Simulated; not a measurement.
CaGaSi:
```
CELL_PARAMETERS angstrom
      4.14977     0.00000     0.00000
     -2.07489     3.59381     0.00000
      0.00000     0.00000     4.36403
ATOMIC_POSITIONS crystal
  Ca 0.66667 0.33333 0.00000
  Ga 0.00000 0.00000 0.50000
  Si 0.33333 0.66667 0.50000
```

Relaxed with PBE. Special points in fractions of this cell's reciprocal vectors: Γ (0.000, 0.000, 0.000); M (0.500, 0.000, 0.000); K (0.333, 0.333, 0.000); A (0.000, 0.000, 0.500); L (0.500, 0.000, 0.500); H (0.333, 0.333, 0.500).

**Question.** List the band energies nearest the Fermi level at these points for the unnamed program at the PBE level (PAW).

**Answer.** In eV from the Fermi level; about four levels below and three above (degenerate sets whole), none deeper than 8.9 eV; points with the same levels are listed once.

```csv
k,below,above
Γ,-1.90 -1.47 -1.47,0.09 0.15 2.45 2.45
M,-7.24 -2.63 -1.22 -0.77,1.68 2.92 2.93
K,-8.02 -7.32 -4.83 -0.62,0.11 2.34 2.44
A,-4.77 -0.92 -0.92,0.79 1.05 1.05
L,-6.67 -2.85 -2.44 -1.57,0.62 3.57 4.38
H,-7.17 -4.14 -2.08 -1.44,2.23 3.69 3.81
```

Space group P-6m2. The workflow started from a Materials Project entry (that database holds measured and hypothetical structures alike); the Crystallography Open Database copy checked does not list it. With Ga and Si taken as one species the cell has the higher symmetry P6/mmm, so it may be an ordered model of a mixed-site phase. Its standing as an ambient phase is unchecked. The PBE relaxation kept the symmetry of its start; of distortions, only those at the zone centre were tested, and some modes there are weakly imaginary. Scalar-relativistic: spin–orbit coupling is off unless named, which matters more the heavier the elements.

Potentials: the later of the program's two PAW sets.
